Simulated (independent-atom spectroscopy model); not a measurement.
## CaWO₄: neutron scattering length density

Material: CaWO₄, density 6.119 g/cm³ (from a cell in the Crystallography Open Database). Calculated from tabulated bound coherent scattering lengths (real part) and cross sections, with absorption scaled as 1/v; nuclear scattering only.

Wavelength 4.75 Å.

| Quantity | Value |
| --- | --- |
| Scattering length density | 4.18 × 10⁻⁶ Å⁻² |
| Critical q | 0.0145 Å⁻¹ |
| Absorption coefficient | 0.633 cm⁻¹ |
| Incoherent coefficient | 0.0215 cm⁻¹ |
| N × coherent cross section (no crystal structure) | 0.290 cm⁻¹ |
| 1/e length, absorption and incoherent | 15.3 mm |
| X-ray scattering length density at Cu Kα (rₑNΣf₁, Henke) | 43.8 × 10⁻⁶ Å⁻² |
